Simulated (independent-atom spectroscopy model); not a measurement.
## Photoelectron survey of CfCl₃

Material: CfCl₃, density 6.1 g/cm³ (from a cell in the Crystallography Open Database). Peak areas are calculated for a homogeneous solid (computed cross sections, dipole angular factors, TPP-2M paths, tabulated binding energies of the elements, no chemical shifts). The TPP-2M gap parameter is set to 0, which shortens the paths if the solid is an insulator. At this photon energy non-dipole terms are ignored and TPP-2M is extrapolated. Listed are full shells bound by more than 14 eV, with kinetic energy above 150 eV and area above 1 % of the strongest (a doublet is listed only if both partners pass the cuts on binding and kinetic energy, and then whole if its stronger partner passes 1 %); Auger lines and the 2s levels of N, O and F are left out, and shallow levels are bands in real solids.

Conditions: photon energy 5414.7 eV, 45° between source and analyser.

```tsv
binding energy (eV)	assignment	relative intensity
17.0	Cf 6p3/2	1.5
33.0	Cf 6p1/2	0.79
122.0	Cf 5d5/2	11.7
137.0	Cf 5d3/2	8.8
200.0	Cl 2p3/2	2.4
202.0	Cl 2p1/2	1.3
245.0	Cf 5p3/2	10.0
270.0	Cl 2s	7.7
341.0	Cf 5p1/2	4.4
416.0	Cf 5s	3.6
520.0	Cf 4f7/2	23.5
538.0	Cf 4f5/2	19.1
930.0	Cf 4d5/2	50.4
991.0	Cf 4d3/2	37.3
1292.0	Cf 4p3/2	32.8
1620.0	Cf 4p1/2	12.4
1813.0	Cf 4s	9.2
2822.0	Cl 1s	68.3
4247.0	Cf 3d5/2	100.0
4484.0	Cf 3d3/2	65.1
```
